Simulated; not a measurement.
Input file for the program:

Input:
```yaml
crystal:
  lattice:
    - [0.0, 3.7485604298, 3.7485604298]
    - [3.7485604298, 0.0, 3.7485604298]
    - [3.7485604298, 3.7485604298, 0.0]
  atoms:
    - { symbol: Ge, position: [0.125, 0.125, 0.125] }
    - { symbol: Ge, position: [0.625, 0.125, 0.125] }
    - { symbol: Ge, position: [0.125, 0.125, 0.625] }
    - { symbol: Ge, position: [0.125, 0.625, 0.125] }
kpoints:
  mp_grid: { grid: [10, 10, 10] }
  band_path:
    path:
      - [[0.0, 0.0, 0.0], [0.5, 0.0, 0.5], [0.625, 0.25, 0.625]]  # Γ-X-U
      - [[0.375, 0.375, 0.75], [0.0, 0.0, 0.0], [0.5, 0.5, 0.5], [0.5, 0.25, 0.75], [0.5, 0.0, 0.5]]  # K-Γ-L-W-X
    npoints: 18
hamiltonian:
  xc: r2scan
  pseudopotentials: { kind: paw }
scf:
  n_extra_bands: 8
  convergence: { dr2_threshold: 0.0000000001 }
  occupations: { method: gaussian, width: 0.05 }
checkpoint: { write: metal.run }
output:
  forces: true
  stress: true
  eigenvalues: true
  cutoff_correction: 700 eV
  dos:
    e_range: [-15.0, 12.0]
    de: 0.05
    nscf_kmesh: { grid: [14, 14, 14] }
    projected: { site_lists: { cell: [Ge] } }
```

Output (shortened):

```
Pseudopotential: Ge, paw, valence charge 14
Functional definition: r2SCAN
Crystal: 4 atoms, lattice volume = 105.347 Å³
Basis set: ecut = 500 eV, 2685 PW (Γ), exchange–correlation on 160×160×160 points (64 copies of the dense FFT grid, shifted against one another)
Bands: 36, of which v1, the nominal top of the filled ones, is band 28 counted from 1 (27 counted from 0)
Symmetry: 48 space group operations
Space group: Fd-3m (ITA 227), of the structure as read, at distance tolerance 4.7e-5 Å
k-points: 47 of 1000
SCF iter   1: F=—  HF=-17208.727835 eV  |F-HF|=—  |Δ(HF+E_count)|=         —  Δρ=7.15e-3  dr2=1.90e-2  dr2_τ=4.66e-3  ethr=1.77e-3  ⟨swp⟩=6.0  Hψ=6495  notcnv=0  defer=1
preconditioner: auto → LDOS
SCF iter   2: F=—  HF=-17208.758767 eV  |F-HF|=—  |Δ(HF+E_count)|=   3.09e-2  Δρ=4.35e-3  dr2=1.15e-2  dr2_τ=1.98e-4  ethr=3.40e-5  ⟨swp⟩=2.0  Hψ=3649  notcnv=0  defer=111
SCF iter   3: F=—  HF=-17208.739264 eV  |F-HF|=—  |Δ(HF+E_count)|=   1.95e-2  Δρ=5.95e-4  dr2=2.08e-4  dr2_τ=3.75e-6  ethr=2.05e-5  ⟨swp⟩=2.0  Hψ=3163  notcnv=0  defer=111
SCF iter   4: F=—  HF=-17208.739323 eV  |F-HF|=—  |Δ(HF+E_count)|=   5.91e-5  Δρ=1.08e-4  dr2=2.57e-5  dr2_τ=1.84e-7  ethr=3.72e-7  ⟨swp⟩=2.0  Hψ=2902  notcnv=0  defer=111
SCF iter   5: F=—  HF=-17208.739317 eV  |F-HF|=—  |Δ(HF+E_count)|=   5.95e-6  Δρ=2.41e-5  dr2=6.76e-7  dr2_τ=9.40e-9  ethr=4.60e-8  ⟨swp⟩=2.0  Hψ=1961  notcnv=0  defer=111
SCF iter   6: F=—  HF=-17208.739320 eV  |F-HF|=—  |Δ(HF+E_count)|=   2.47e-6  Δρ=2.44e-6  dr2=7.87e-9  dr2_τ=1.03e-10  ethr=1.21e-9  ⟨swp⟩=2.0  Hψ=1968  notcnv=0  defer=111
SCF iter   7: F=-17208.739320 eV  HF=-17208.739320 eV  |F-HF|=4.37e-11  |Δ(HF+E_count)|=   5.62e-9  Δρ=3.14e-7  dr2=7.82e-11  dr2_τ=1.11e-12  ethr=1.00e-12  ⟨swp⟩=8.9  Hψ=9098  notcnv=0
SCF 1 converged in 7 iterations: F = -17208.739320 eV  dr2 = 7.82e-11
NSCF: frozen V_eff on 110 k-points
NSCF: frozen V_eff on 104 k-points
SCF converged after 7 iterations
Free energy (F): -17208.739320 eV
Harris-Foulkes:  -17208.739320 eV  (|F-HF|=4.37e-11)
Internal energy: -17208.737244 eV  (E = F + TS)
E sigma→0 (E₀):  -17208.738282 eV
Entropy (-TS):   -0.002076 eV (-0.519 meV/atom)
Estimated correction to a cutoff of 700 eV: -0.005155 eV
Fermi energy:    6.294329 eV
--- Per-component energies (eV) ---
  E_band       = -742.715337
  E_kinetic    = 439.962291
  E_local      = -10978.173670  (includes V_loc(G=0)·N_el)
  E_nonlocal   = 1671.859421
  E_hartree    = 4831.773269
  E_xc         = -274.341472
  E_vxc        = -269.954991  (∫ρ·V_xc dr)
  E_paw        = -8127.723551  (= ΣΔE_a)
  E_vpaw       = -1285.990070  (= ΣTr[D̂ρ^β])
  E_aug_tail   = 0.000072  (compensation charges beyond the density's cutoff)
  E_vtau       = 16.035880  (kinetic-family band-sum trace: ∫τ·v_τ [+ j·A + Jᵃ·Aᵃ] dr)
  E_ewald      = -4767.750540
  E_core_change = -4.343063  (= ΣΔE_core)
  E_smearing   = -0.002076  (= −TS)
  E_closure    =  0.000000  (closes the sum)
  Σ components = -17208.739320   (vs F -17208.739320, Δ=0.00e0)
  [band-id]    e_kinetic+e_local+e_nonlocal+2·e_hartree+e_vxc+e_vpaw+e_augmentation_tail+e_vtau = -742.714531   (vs E_band -742.715337, Δ=8.06e-4)
--- Forces (eV/Å), atoms counted from 1 ---
  atom   1  Ge     0.00000000     0.00000000     0.00000000
  atom   2  Ge     0.00000000     0.00000000     0.00000000
  atom   3  Ge     0.00000000     0.00000000     0.00000000
  atom   4  Ge     0.00000000     0.00000000     0.00000000
  max |Σ_I F_I| component: 0.0 eV/Å
--- Stress (GPa, compression-positive) ---
       -0.002706       0.000000       0.000000
        0.000000      -0.002706       0.000000
        0.000000       0.000000      -0.002706
  P = ⅓ Tr σ = -0.0027 GPa (-0.027 kbar)
--- Band table (eV; the first three rows and the last of 47) ---
  k-point 0: bands = ["-19.1749", "-19.0804", "-19.0804", "-19.0804", "-19.0724", "-19.0724", "-18.9424", "-18.9424", "-18.9424", "-18.8652", "-18.8652", "-18.8652", "-18.8560", "-18.8560", "-18.8407", "-18.8407", "-18.8407", "-18.7594", "-18.7594", …
  k-point 1: bands = ["-19.1695", "-19.0788", "-19.0772", "-19.0772", "-19.0680", "-19.0680", "-18.9423", "-18.9408", "-18.9408", "-18.8666", "-18.8666", "-18.8652", "-18.8570", "-18.8570", "-18.8475", "-18.8412", "-18.8412", "-18.7661", "-18.7661", …
  k-point 2: bands = ["-19.1550", "-19.0740", "-19.0740", "-19.0730", "-19.0492", "-19.0492", "-18.9421", "-18.9359", "-18.9359", "-18.8720", "-18.8720", "-18.8668", "-18.8653", "-18.8587", "-18.8587", "-18.8432", "-18.8432", "-18.7847", "-18.7847", …
  k-point 46: bands = ["-19.0576", "-19.0576", "-19.0351", "-19.0351", "-18.9657", "-18.9657", "-18.9462", "-18.9462", "-18.9114", "-18.9114", "-18.9102", "-18.9102", "-18.8854", "-18.8854", "-18.8633", "-18.8633", "-18.8513", "-18.8513", "-18.8244", …
```

Cost: about 60 core-seconds (a rough figure) on shared cores.

The workflow started from an entry of the Crystallography Open Database (COD). The sites as read differ from those of diamond Ge, the usual phase in this space group: this is a hypothetical structure, metallic in this calculation. Symmetry was held in the r²SCAN relaxation; of distortions, only those at the zone centre were tested, and some modes there are weakly imaginary. The volume moved by 134 % from the start of the relaxation. Scalar-relativistic: spin–orbit coupling is off unless named, which matters more the heavier the elements.

Potentials: the later of the program's two PAW sets.

The program is a plane-wave DFT code.
